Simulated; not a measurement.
Input:

Input:
```yaml
crystal:
  lattice:
    - [5.2789999539, 0.0, 0.0]
    - [-2.6394999769, 4.5717480666, 0.0]
    - [0.0, 0.0, 4.2597]
  atoms:
    - { symbol: Co, position: [0.5, 0.0, 0.0], spin: 3.0 }
    - { symbol: Co, position: [0.5, 0.5, 0.0], spin: 3.0 }
    - { symbol: Co, position: [0.0, 0.5, 0.0], spin: 3.0 }
    - { symbol: Sn, position: [0.0, 0.0, 0.0], spin: 0.0 }
    - { symbol: Sn, position: [0.3333333333, 0.6666666667, 0.5], spin: 0.0 }
    - { symbol: Sn, position: [0.6666666667, 0.3333333333, 0.5], spin: 0.0 }
kpoints:
  mp_grid: { grid: [7, 7, 8] }
hamiltonian:
  xc: r2scan
  pseudopotentials: { kind: paw }
magnetization: { spin_polarized: true }
scf:
  occupations: { method: gaussian, width: 0.1 }
relax:
  f_tol: 0.02
  max_steps: 150
  cell: {}
output: { eigenvalues: true, populations: true }
```

Output (shortened):

```
Pseudopotential: Co, paw, valence charge 17
Pseudopotential: Sn, paw, valence charge 14
Functional definition: r2SCAN
Crystal: 6 atoms, lattice volume = 102.805 Å³
Basis set: ecut = 500 eV, 2667 PW (Γ), exchange–correlation on 160×160×128 points (64 copies of the dense FFT grid, shifted against one another)
Bands: 62, of which v1, the nominal top of the filled ones, is band 47 counted from 1 (46 counted from 0)
Symmetry: 24 space group operations
Space group: P6/mmm (ITA 191), of the structure as read, at distance tolerance 4.7e-5 Å
k-points: 40 of 392
Starting moments: Σ|m| = 9 μB on 3 of 6 sites
Mixer restart at iter 1: flushing history
spin=Collinear: Kerker preconditioning applied to the charge; magnetization (m = ρ↑ − ρ↓) channel mixes plain (no charge-response kernel on spin).
Mixer restart at iter 7: flushing history
Mixer restart at iter 8: flushing history
Mixer restart at iter 19: flushing history
Mixer restart at iter 25: flushing history
WARN: the starting moments were not kept: the SCF closed with an absolute magnetisation of 2.0e-5 μB, where they sum to 9 μB in size (3 sites) …
SCF 1 converged in 36 iterations: F = -33510.166852 eV  dr2 = 1.12e-9
relax step   1: F+E_penalty+E_count = -33510.16685238 eV  Δ(F+E_penalty+E_count) = +0.000e0 eV  max|allowed force component| = 7.401e-17 eV/Å  Δτ_max = 0.0000 Å  P = -4.188 GPa  Ω = 102.805 Å³  (36 SCF iters, dr2 threshold 1.00e-7 eV, accepted)
Crystal: 6 atoms, lattice volume = 98.723 Å³
Basis set: ecut = 500 eV, 2535 PW (Γ), exchange–correlation on 160×160×128 points (64 copies of the dense FFT grid, shifted against one another)
Starting moments: Σ|m| = 9 μB on 3 of 6 sites; this step starts from the density that it was given
spin=Collinear: Kerker preconditioning applied to the charge; magnetization (m = ρ↑ − ρ↓) channel mixes plain (no charge-response kernel on spin).
the starting moments were not kept: the SCF closed with an absolute magnetisation of 1.4e-5 μB, where they sum to 9 μB in size (3 sites) …
SCF 2 converged in 15 iterations: F = -33510.213245 eV  dr2 = 3.44e-9
relax step   2: F+E_penalty+E_count = -33510.21324537 eV  Δ(F+E_penalty+E_count) = -4.639e-2 eV  max|allowed force component| = 1.927e-17 eV/Å  Δτ_max = 0.0000 Å  P = +1.322 GPa  Ω = 98.723 Å³  energy of the carried Pulay correction = +1.491e-3 eV  (15 SCF …
Crystal: 6 atoms, lattice volume = 99.669 Å³
Basis set: ecut = 500 eV, 2583 PW (Γ), exchange–correlation on 160×160×128 points (64 copies of the dense FFT grid, shifted against one another)
spin=Collinear: Kerker preconditioning applied to the charge; magnetization (m = ρ↑ − ρ↓) channel mixes plain (no charge-response kernel on spin).
the search or the solves at the SCF's close seem to have found levels that the self-consistency loop had missed (the run counts 2) …
the starting moments were not kept: the SCF closed with an absolute magnetisation of 3.4e-5 μB, where they sum to 9 μB in size (3 sites) …
SCF 3 converged in 14 iterations: F = -33510.216559 eV  dr2 = 1.25e-8
relax step   3: F+E_penalty+E_count = -33510.21655860 eV  Δ(F+E_penalty+E_count) = -3.313e-3 eV  max|allowed force component| = 9.252e-17 eV/Å  Δτ_max = 0.0000 Å  P = -0.078 GPa  Ω = 99.669 Å³  energy of the carried Pulay correction = +1.144e-3 eV  (14 SCF …
Crystal: 6 atoms, lattice volume = 99.616 Å³
spin=Collinear: Kerker preconditioning applied to the charge; magnetization (m = ρ↑ − ρ↓) channel mixes plain (no charge-response kernel on spin).
the starting moments were not kept: the SCF closed with an absolute magnetisation of 2.0e-6 μB, where they sum to 9 μB in size (3 sites) …
SCF 4 converged in 11 iterations: F = -33510.216596 eV  dr2 = 1.29e-10
relax step   4: F+E_penalty+E_count = -33510.21659592 eV  Δ(F+E_penalty+E_count) = -3.733e-5 eV  max|allowed force component| = 6.091e-17 eV/Å  Δτ_max = 0.0000 Å  P = -0.001 GPa  Ω = 99.616 Å³  energy of the carried Pulay correction = +1.163e-3 eV  (11 SCF …
Crystal: 6 atoms, lattice volume = 99.616 Å³
spin=Collinear: Kerker preconditioning applied to the charge; magnetization (m = ρ↑ − ρ↓) channel mixes plain (no charge-response kernel on spin).
the starting moments were not kept: the SCF closed with an absolute magnetisation of 1.9e-10 μB, where they sum to 9 μB in size (3 sites) …
SCF 5 converged in 17 iterations: F = -33510.215554 eV  dr2 = 1.00e-12
relax step   5: F+E_penalty+E_count = -33510.21555371 eV  Δ(F+E_penalty+E_count) = +1.042e-3 eV  max|allowed force component| = 5.551e-17 eV/Å  Δτ_max = 0.0000 Å  P = -0.014 GPa  Ω = 99.616 Å³  stress off target by 1.87e-2 GPa  SCF on the basis re-selected at …
the relaxation's final electronic state is not compared with the one that a single-point calculation of its input finds at the relaxed geometry …
SCF converged after 17 iterations
Stability not checked (another_mixer)
Magnetization:  0.0000 μB (46.5000 up, 46.5000 down)
Absolute magnetization: 0.0000 μB (∫|ρ↑−ρ↓|, with the PAW one-centre terms)
Spin contamination: 0.0000 ħ² per cell (⟨S²⟩ above its minimum at these occupations)
Per-site moments (μB) at R_I (Å): [(1.5707609955715997e-11, 1.065141799799144), (1.57082359455387e-11, 1.065141799799144), (1.570816019837569e-11, 1.065141799799144), (-2.861477239524094e-12, 1.0814218083533942), (-6.661165854945658e-12, 1.065141799799144), …
Free energy (F): -33510.215554 eV
Harris-Foulkes:  -33510.215554 eV  (|F-HF|=7.28e-12)
Internal energy: -33510.208274 eV  (E = F + TS)
E sigma→0 (E₀):  -33510.211914 eV
Entropy (-TS):   -0.007280 eV (-1.213 meV/atom)
Fermi energy:    15.072611 eV
--- Per-component energies (eV) ---
  E_band       = -1038.248481
  E_kinetic    = 1936.869002
  E_local      = -13289.998088  (includes V_loc(G=0)·N_el)
  E_nonlocal   = 1289.066957
  E_hartree    = 6308.662128
  E_xc         = -1596.914201
  E_vxc        = -1004.699990  (∫ρ·V_xc dr)
  E_paw        = -17070.565583  (= ΣΔE_a)
  E_vpaw       = -2651.087364  (= ΣTr[D̂ρ^β])
  E_aug_tail   = 0.000108  (compensation charges beyond the density's cutoff)
  E_vtau       = 64.276776  (kinetic-family band-sum trace: ∫τ·v_τ [+ j·A + Jᵃ·Aᵃ] dr)
  E_ewald      = -11088.648938
  E_core_change = 1.320341  (= ΣΔE_core)
  E_smearing   = -0.007280  (= −TS)
  E_closure    = 0.000000  (closes the sum)
  Σ components = -33510.215554   (vs F -33510.215554, Δ=0.00e0)
--- Forces (eV/Å), atoms counted from 1 ---
  atom   1  Co     0.00000000     0.00000000     0.00000000
  atom   2  Co     0.00000000     0.00000000     0.00000000
  atom   3  Co     0.00000000     0.00000000     0.00000000
  atom   4  Sn     0.00000000     0.00000000     0.00000000
  atom   5  Sn     0.00000000     0.00000000     0.00000000
  atom   6  Sn     0.00000000     0.00000000     0.00000000
  max |Σ_I F_I| component: 1.85e-17 eV/Å
--- Stress (GPa, compression-positive) ---
       -0.012098       0.000000       0.000000
        0.000000      -0.012098       0.000000
        0.000000       0.000000      -0.018698
  P = ⅓ Tr σ = -0.0143 GPa (-0.143 kbar)
--- Band table (eV; the first three rows and the last of 80) ---
  k-point 0 ↑: bands = ["-82.7387", "-82.7244", "-82.7244", "-44.6798", "-44.6616", "-44.6459", "-44.6459", "-44.6053", "-44.6053", "-44.5289", "-44.5289", "-44.5272", "-7.2278", "-7.1058", "-7.1058", "-7.0460", "-7.0460", "-6.9642", "-6.9454", "-6.9454", …
  k-point 1 ↑: bands = ["-82.7387", "-82.7244", "-82.7244", "-44.6797", "-44.6617", "-44.6459", "-44.6459", "-44.6053", "-44.6053", "-44.5289", "-44.5289", "-44.5272", "-7.2250", "-7.1074", "-7.1074", "-7.0452", "-7.0452", "-6.9644", "-6.9644", "-6.9594", …
  k-point 2 ↑: bands = ["-82.7387", "-82.7244", "-82.7244", "-44.6795", "-44.6621", "-44.6459", "-44.6459", "-44.6053", "-44.6053", "-44.5289", "-44.5289", "-44.5272", "-7.2184", "-7.1114", "-7.1114", "-7.0432", "-7.0432", "-6.9884", "-6.9884", "-6.9478", …
  k-point 39 ↓: bands = ["-82.7328", "-82.7302", "-82.7244", "-44.6558", "-44.6527", "-44.6459", "-44.6327", "-44.6126", "-44.5776", "-44.5632", "-44.5462", "-44.5437", "-7.2028", "-7.1455", "-7.1085", "-7.1004", "-7.0379", "-7.0068", "-6.9860", "-6.9361", …
--- Relaxed structure (4 steps of the walk, 4 accepted, 1 SCFs on fresh bases) ---
  F+E_penalty+E_count = -33510.21555371 eV   max|allowed force component| = 5.551e-17 eV/Å   (the final SCF, on the basis selected at the relaxed cell)
  cell:  # Å, volume = 99.6163 Å³
    - [5.243257252622517, -2.8672130705806658e-11, 0.0]
    - [-2.6216286262864283, 4.540793979362438, 0.0]
    - [0.0, 0.0, 4.184056115290594]
  atoms:
    - { symbol: Co, position: [0.5, 0.0, 0.0] }
    - { symbol: Co, position: [0.5, 0.5, 0.0] }
    - { symbol: Co, position: [2.7755575615628914e-17, 0.5, 0.0] }
    - { symbol: Sn, position: [0.0, 0.0, 0.0] }
    - { symbol: Sn, position: [0.3333333333333333, 0.6666666666666667, 0.5] }
    - { symbol: Sn, position: [0.6666666666666666, 0.33333333333333337, 0.5] }
--- Löwdin populations: 6 sites ---
  site symbol       q [e]    m [muB]
     0     Co     16.6720     0.0000
     1     Co     16.6720     0.0000
     2     Co     16.6720     0.0000
     3     Sn     14.0873     0.0000
     4     Sn     14.1471     0.0000
     5     Sn     14.1471     0.0000
  spilling = 0.006480 (of n_electrons = 93.000000)
```

Cost: around 11 core-minutes (rough) on shared cores.

Symmetry was held in the r²SCAN relaxation. The workflow began spin-polarised and lost its moments. Scalar-relativistic: spin–orbit coupling is off unless named, which matters more the heavier the elements.

Potentials: the later of the program's two PAW sets.

The program is a plane-wave DFT code.
